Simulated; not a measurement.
Input file for the program:

Input:
```yaml
crystal:
  lattice:
    - [2.709381, 0.0, 0.0]
    - [-1.3546905, 2.3463927746, 0.0]
    - [0.0, 0.0, 4.3314060852]
  atoms:
    - { symbol: Tc, position: [0.3333333333, 0.6666666667, 0.75] }
    - { symbol: Tc, position: [0.6666666667, 0.3333333333, 0.25] }
kpoints:
  mp_grid: { grid: [17, 17, 10] }
basis: { xc_grid: 2 }
hamiltonian:
  xc: lda
  pseudopotentials: { kind: paw }
scf:
  occupations: { method: gaussian, width: 0.1 }
relax:
  f_tol: 0.01
  max_steps: 60
  cell: { stress_tol: 0.015 }
output: { eigenvalues: true }
```

Output (shortened):

```
Pseudopotential: Tc, paw, valence charge 15
Functional definition: SPW92
Crystal: 2 atoms, lattice volume = 27.536 Å³
Basis set: ecut = 500 eV, 687 PW (Γ), exchange–correlation on 40×40×64 points (8 copies of the dense FFT grid, shifted against one another)
Bands: 19, of which v1, the nominal top of the filled ones, is band 15 counted from 1 (14 counted from 0)
Symmetry: 24 space group operations
Space group: P63/mmc (ITA 194), of the structure as read, at distance tolerance 3.0e-5 Å
k-points: 198 of 2890
SCF iter   1: F=—  HF=-10562.914048 eV  |F-HF|=—  |Δ(HF+E_count)|=         —  Δρ=5.91e-2  dr2=8.93e-1  ethr=3.10e-3  ⟨swp⟩=5.0  Hψ=14918  notcnv=0
preconditioner: auto → none
SCF iter   2: F=—  HF=-10562.663624 eV  |F-HF|=—  |Δ(HF+E_count)|=   2.50e-1  Δρ=3.09e-2  dr2=2.36e-1  ethr=2.98e-3  ⟨swp⟩=2.1  Hψ=6158  notcnv=0  defer=21
SCF iter   3: F=—  HF=-10562.575526 eV  |F-HF|=—  |Δ(HF+E_count)|=   8.81e-2  Δρ=2.23e-3  dr2=8.51e-4  ethr=7.87e-4  ⟨swp⟩=2.9  Hψ=7179  notcnv=0  defer=21
SCF iter   4: F=—  HF=-10562.575375 eV  |F-HF|=—  |Δ(HF+E_count)|=   1.50e-4  Δρ=2.01e-4  dr2=1.08e-5  ethr=2.84e-6  ⟨swp⟩=2.1  Hψ=5827  notcnv=0  defer=21
SCF iter   5: F=—  HF=-10562.575371 eV  |F-HF|=—  |Δ(HF+E_count)|=   3.87e-6  Δρ=3.21e-5  dr2=2.15e-7  ethr=3.61e-8  ⟨swp⟩=2.1  Hψ=5351  notcnv=0  defer=21
SCF iter   6: F=-10562.575371 eV  HF=-10562.575371 eV  |F-HF|=4.15e-9  |Δ(HF+E_count)|=   4.55e-8  Δρ=7.30e-6  dr2=8.67e-9  ethr=3.33e-10  ⟨swp⟩=5.2  Hψ=14991  notcnv=0
SCF 1 converged in 6 iterations: F = -10562.575371 eV  dr2 = 8.67e-9
relax step   1: F+E_penalty+E_count = -10562.57537142 eV  Δ(F+E_penalty+E_count) = +0.000e0 eV  max|allowed force component| = 3.585e-17 eV/Å  Δτ_max = 0.0000 Å  P = +0.104 GPa  Ω = 27.536 Å³  (6 SCF iters, dr2 threshold 1.00e-7 eV, accepted)
Crystal: 2 atoms, lattice volume = 27.555 Å³
iter 1 solved again at ethr=6.48e-10 eV; its pass at ethr=3.10e-3 eV (dr2=1.94e-7 eV) is discarded
SCF iter   1: F=—  HF=-10562.575360 eV  |F-HF|=—  |Δ(HF+E_count)|=         —  Δρ=3.72e-5  dr2=3.02e-7  ethr=6.48e-10  ⟨swp⟩=2.1  Hψ=19037  notcnv=0
preconditioner: auto → none
iter 2 did not close the SCF: its close was put off for the readings that it lacked (scf_convergence_deferred on its scf_iter line)
SCF iter   2: F=-10562.575360 eV  HF=-10562.575360 eV  |F-HF|=7.25e-9  |Δ(HF+E_count)|=   1.05e-7  Δρ=1.33e-5  dr2=1.79e-8  ethr=6.48e-10  ⟨swp⟩=2.9  Hψ=6846  notcnv=0
iter 3 did not close the SCF: its close was put off for the readings that it lacked (scf_convergence_deferred on its scf_iter line)
SCF iter   3: F=-10562.575360 eV  HF=-10562.575360 eV  |F-HF|=5.93e-10  |Δ(HF+E_count)|=   5.68e-9  Δρ=4.12e-6  dr2=1.56e-9  ethr=5.98e-11  ⟨swp⟩=1.0  Hψ=3762  notcnv=0
iter 4 did not close the SCF: its close was put off for the readings that it lacked (scf_convergence_deferred on its scf_iter line)
SCF iter   4: F=-10562.575360 eV  HF=-10562.575360 eV  |F-HF|=1.82e-12  |Δ(HF+E_count)|=  5.17e-10  Δρ=2.60e-7  dr2=5.21e-12  ethr=5.19e-12  ⟨swp⟩=1.2  Hψ=3813  notcnv=0
iter 5 did not close the SCF: its close was put off for the readings that it lacked (scf_convergence_deferred on its scf_iter line)
SCF iter   5: F=-10562.575360 eV  HF=-10562.575360 eV  |F-HF|=0.00e0  |Δ(HF+E_count)|=    0.00e0  Δρ=5.84e-8  dr2=2.69e-13  ethr=1.00e-12  ⟨swp⟩=1.0  Hψ=3762  notcnv=0
SCF iter   6: F=-10562.575360 eV  HF=-10562.575360 eV  |F-HF|=1.82e-12  |Δ(HF+E_count)|=    0.00e0  Δρ=8.04e-9  dr2=1.10e-14  ethr=1.00e-12  ⟨swp⟩=1.0  Hψ=8316  notcnv=0
SCF 2 converged in 6 iterations: F = -10562.575360 eV  dr2 = 1.10e-14
relax step   2: F+E_penalty+E_count = -10562.57536032 eV  Δ(F+E_penalty+E_count) = +1.110e-5 eV  max|allowed force component| = 2.197e-17 eV/Å  Δτ_max = 0.0000 Å  P = -0.140 GPa  Ω = 27.555 Å³  energy of the carried Pulay correction = -8.884e-6 eV  (6 SCF …
Crystal: 2 atoms, lattice volume = 27.544 Å³
iter 1 solved again at ethr=1.76e-10 eV; its pass at ethr=3.10e-3 eV (dr2=5.27e-8 eV) is discarded
SCF iter   1: F=—  HF=-10562.575370 eV  |F-HF|=—  |Δ(HF+E_count)|=         —  Δρ=1.98e-5  dr2=8.23e-8  ethr=1.76e-10  ⟨swp⟩=2.4  Hψ=19420  notcnv=0
preconditioner: auto → none
SCF iter   2: F=—  HF=-10562.575370 eV  |F-HF|=—  |Δ(HF+E_count)|=   2.70e-8  Δρ=7.53e-6  dr2=5.86e-9  ethr=1.76e-10  ⟨swp⟩=2.9  Hψ=6830  notcnv=0
SCF iter   3: F=—  HF=-10562.575370 eV  |F-HF|=—  |Δ(HF+E_count)|=   1.48e-9  Δρ=2.17e-6  dr2=4.73e-10  ethr=1.95e-11  ⟨swp⟩=1.0  Hψ=3762  notcnv=0
iter 4 did not close the SCF: its close was put off for the readings that it lacked (scf_convergence_deferred on its scf_iter line)
SCF iter   4: F=-10562.575370 eV  HF=-10562.575370 eV  |F-HF|=7.28e-12  |Δ(HF+E_count)|=  1.27e-10  Δρ=1.22e-7  dr2=1.30e-12  ethr=1.58e-12  ⟨swp⟩=1.2  Hψ=3823  notcnv=0
iter 5 did not close the SCF: its close was put off for the readings that it lacked (scf_convergence_deferred on its scf_iter line)
SCF iter   5: F=-10562.575370 eV  HF=-10562.575370 eV  |F-HF|=0.00e0  |Δ(HF+E_count)|=  3.64e-12  Δρ=2.50e-8  dr2=6.95e-14  ethr=1.00e-12  ⟨swp⟩=1.0  Hψ=3762  notcnv=0
iter 6 did not close the SCF: its close was put off for the readings that it lacked (scf_convergence_deferred on its scf_iter line)
SCF iter   6: F=-10562.575370 eV  HF=-10562.575370 eV  |F-HF|=0.00e0  |Δ(HF+E_count)|=    0.00e0  Δρ=4.86e-9  dr2=4.14e-15  ethr=1.00e-12  ⟨swp⟩=1.0  Hψ=3762  notcnv=0
iter 7 did not close the SCF: its close was put off for the readings that it lacked (scf_convergence_deferred on its scf_iter line)
SCF iter   7: F=-10562.575370 eV  HF=-10562.575370 eV  |F-HF|=1.82e-12  |Δ(HF+E_count)|=  1.82e-12  Δρ=6.46e-10  dr2=9.51e-17  ethr=1.00e-12  ⟨swp⟩=1.0  Hψ=3762  notcnv=0
SCF iter   8: F=-10562.575370 eV  HF=-10562.575370 eV  |F-HF|=3.64e-12  |Δ(HF+E_count)|=  1.82e-12  Δρ=1.66e-10  dr2=5.89e-18  ethr=1.00e-12  ⟨swp⟩=2.0  Hψ=9339  notcnv=0
SCF 3 converged in 8 iterations: F = -10562.575370 eV  dr2 = 5.89e-18
relax step   3: F+E_penalty+E_count = -10562.57537032 eV  Δ(F+E_penalty+E_count) = +1.098e-6 eV  max|allowed force component| = 4.337e-17 eV/Å  Δτ_max = 0.0000 Å  P =  0.000 GPa  Ω = 27.544 Å³  energy of the carried Pulay correction = -3.781e-6 eV  (8 SCF iters, accepted)
Crystal: 2 atoms, lattice volume = 27.544 Å³
iter 1 solved again at ethr=4.29e-9 eV; its pass at ethr=3.10e-3 eV (dr2=1.29e-6 eV) is discarded
SCF iter   1: F=—  HF=-10562.575374 eV  |F-HF|=—  |Δ(HF+E_count)|=         —  Δρ=8.39e-7  dr2=1.89e-11  ethr=4.29e-9  ⟨swp⟩=4.0  Hψ=27600  notcnv=0
preconditioner: auto → none
SCF iter   2: F=—  HF=-10562.575374 eV  |F-HF|=—  |Δ(HF+E_count)|=   1.42e-7  Δρ=4.38e-7  dr2=8.21e-12  ethr=1.00e-12  ⟨swp⟩=2.6  Hψ=6999  notcnv=0
iter 3 did not close the SCF: its close was put off for the readings that it lacked (scf_convergence_deferred on its scf_iter line)
SCF iter   3: F=-10562.575374 eV  HF=-10562.575374 eV  |F-HF|=3.64e-12  |Δ(HF+E_count)|=  1.82e-12  Δρ=1.71e-7  dr2=6.80e-13  ethr=1.00e-12  ⟨swp⟩=1.0  Hψ=3762  notcnv=0
iter 4 did not close the SCF: its close was put off for the readings that it lacked (scf_convergence_deferred on its scf_iter line)
SCF iter   4: F=-10562.575374 eV  HF=-10562.575374 eV  |F-HF|=1.82e-12  |Δ(HF+E_count)|=  3.64e-12  Δρ=2.87e-8  dr2=1.25e-13  ethr=1.00e-12  ⟨swp⟩=1.0  Hψ=3762  notcnv=0
iter 5 did not close the SCF: its close was put off for the readings that it lacked (scf_convergence_deferred on its scf_iter line)
SCF iter   5: F=-10562.575374 eV  HF=-10562.575374 eV  |F-HF|=0.00e0  |Δ(HF+E_count)|=  5.46e-12  Δρ=3.85e-9  dr2=2.96e-15  ethr=1.00e-12  ⟨swp⟩=1.0  Hψ=3762  notcnv=0
iter 6 did not close the SCF: its close was put off for the readings that it lacked (scf_convergence_deferred on its scf_iter line)
SCF iter   6: F=-10562.575374 eV  HF=-10562.575374 eV  |F-HF|=0.00e0  |Δ(HF+E_count)|=  3.64e-12  Δρ=1.20e-9  dr2=3.39e-16  ethr=1.00e-12  ⟨swp⟩=1.0  Hψ=3762  notcnv=0
SCF iter   7: F=-10562.575374 eV  HF=-10562.575374 eV  |F-HF|=0.00e0  |Δ(HF+E_count)|=    0.00e0  Δρ=2.91e-10  dr2=1.78e-17  ethr=1.00e-12  ⟨swp⟩=1.9  Hψ=8946  notcnv=0
SCF 4 converged in 7 iterations: F = -10562.575374 eV  dr2 = 1.78e-17
relax step   4: F+E_penalty+E_count = -10562.57537378 eV  Δ(F+E_penalty+E_count) = -3.461e-6 eV  max|allowed force component| = 4.742e-17 eV/Å  Δτ_max = 0.0000 Å  P = +0.000 GPa  Ω = 27.544 Å³  stress off target by 1.39e-3 GPa  SCF on the basis re-selected at …
basis re-selected at this cell: Δ(F+E_penalty+E_count) = -3.461e-6 eV, ΔP = +0.000 GPa vs the last step
the relaxation is at rest under the 24 symmetry operations that the run kept from its start: a minimum is not shown …
SCF converged after 7 iterations
Stability not checked: this state was not tested for a lower state beside it, because too few of the mixer's solves of this state at the end of the SCF gave a …
Free energy (F): -10562.575374 eV
Harris-Foulkes:  -10562.575374 eV  (|F-HF|=0.00e0)
Internal energy: -10562.566789 eV  (E = F + TS)
E sigma→0 (E₀):  -10562.571082 eV
Entropy (-TS):   -0.008584 eV (-4.292 meV/atom)
Fermi energy:    23.070067 eV
--- Per-component energies (eV) ---
  E_band       = -74.696404
  E_kinetic    = 1249.643921
  E_local      = -2311.811862  (includes V_loc(G=0)·N_el)
  E_nonlocal   = 586.166619
  E_hartree    = 620.180011
  E_xc         = -476.647522
  E_vxc        = -589.780377  (∫ρ·V_xc dr)
  E_paw        = -6327.578881  (= ΣΔE_a)
  E_vpaw       = -249.274739  (= ΣTr[D̂ρ^β])
  E_aug_tail   = 0.000011  (compensation charges beyond the density's cutoff)
  E_ewald      = -3903.542530
  E_core_change = 1.023442  (= ΣΔE_core)
  E_smearing   = -0.008584  (= −TS)
  E_closure    = 0.000000  (closes the sum)
  Σ components = -10562.575374   (vs F -10562.575374, Δ=0.00e0)
  [band-id]    e_kinetic+e_local+e_nonlocal+2·e_hartree+e_vxc+e_vpaw+e_augmentation_tail = -74.696404   (vs E_band -74.696404, Δ=-1.91e-7)
--- Forces (eV/Å), atoms counted from 1 ---
  atom   1  Tc     0.00000000     0.00000000     0.00000000
  atom   2  Tc     0.00000000     0.00000000     0.00000000
  max |Σ_I F_I| component: 2.31e-18 eV/Å
--- Stress (GPa, compression-positive) ---
       -0.000073       0.000000       0.000000
        0.000000      -0.000073       0.000000
        0.000000       0.000000       0.001395
  P = ⅓ Tr σ = 0.0004 GPa (0.004 kbar)
--- Band table (eV; the first three rows and the last of 198) ---
  k-point 0: bands = ["-43.5615", "-43.2734", "-16.3370", "-15.0698", "-15.0698", "-14.8548", "-14.8548", "-14.8047", "15.6094", "17.4081", "21.4349", "21.4349", "21.5492", "22.2100", "22.2100", "22.9259", "22.9259", "24.9495", "25.7803"]
  k-point 1: bands = ["-43.5546", "-43.2806", "-16.3017", "-15.0646", "-15.0646", "-14.8601", "-14.8601", "-14.8448", "15.7258", "17.4468", "21.3700", "21.3700", "21.4857", "22.1371", "22.1371", "23.0907", "23.0907", "24.6044", "25.7930"]
  k-point 2: bands = ["-43.5346", "-43.3015", "-16.1987", "-15.0495", "-15.0495", "-14.9601", "-14.8756", "-14.8756", "16.0601", "17.5507", "21.2520", "21.2520", "21.3167", "21.9476", "21.9476", "23.4984", "23.4984", "23.7475", "25.7938"]
  k-point 197: bands = ["-43.2356", "-43.2356", "-16.0371", "-16.0371", "-15.6793", "-15.6793", "-15.0745", "-15.0745", "18.9407", "18.9407", "19.7434", "19.7434", "21.2572", "21.2572", "23.0231", "23.0231", "25.8839", "25.8839", "32.5454"]
--- Relaxed structure (3 steps of the walk, 2 accepted, 1 SCFs on fresh bases) ---
  F+E_penalty+E_count = -10562.57537378 eV   max|allowed force component| = 4.742e-17 eV/Å   (the final SCF, on the basis selected at the relaxed cell)
  cell:  # Å, volume = 27.5442 Å³
    - [2.709664933562605, 0.0, 0.0]
    - [-1.3548324667813025, 2.3466386682090894, 0.0]
    - [0.0, 0.0, 4.331800859161951]
  atoms:
    - { symbol: Tc, position: [0.3333333333333333, 0.6666666666666666, 0.7499999999999999] }
    - { symbol: Tc, position: [0.6666666666666666, 0.3333333333333333, 0.24999999999999997] }
```

Cost: roughly 27 core-seconds on shared cores.

Space group P6_3/mmc (hcp (Mg type)). Symmetry was held in the LDA relaxation. The run is not spin-polarised. Spin–orbit coupling is left out wherever it is not named.

Potentials: the later of the program's two PAW sets.

The program is a plane-wave DFT code.
